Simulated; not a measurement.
hypothetical BeTe (rock salt), conventional cell a = b = c = 5.370 Å, α = β = γ = 90.00°. The calculation uses the primitive cell of 2 atoms, to which meshes and values per cell refer.

This relaxed cell (volume V₀) is scaled evenly in all directions, its shape held. Symmetry pins the atoms to their sites.

These are r2SCAN (plane waves to 500 eV, PAW, scalar-relativistic) values and carry that method's errors. k mesh 16×16×16 (Γ-centred), Fermi-Dirac smearing 0.05 eV. Stress and pressure are positive under compression. BeTe was placed on the rocksalt prototype; in this space group it isn't among the measured cells at hand, so it is a hypothetical phase, unless it forms under other conditions; the measured ambient cells at hand have space group No. 216. BeTe was relaxed with its symmetry unable to fall. Spin-orbit coupling is left out, though Te is heavy.

| V (Å³/cell) | P (GPa) |
|---|---|
| 32.52 | (withheld) |
| 33.55 | 13.0 |
| 34.59 | 9.6 |
| 35.62 | 6.7 |
| 36.65 | 4.2 |
| 37.68 | 2.0 |
| 38.72 | 0.0 |
| 39.75 | -1.7 |
| 40.78 | -3.2 |
| 41.81 | -4.5 |
| 42.85 | -5.6 |
| 43.88 | -6.6 |
| 44.91 | -7.4 |

Q: Complete the blanks.

A: 
- 32.52, P (GPa): 16.8

(Under strain, the slope of the energy per volume gives the stress and its curvature an elastic modulus.)
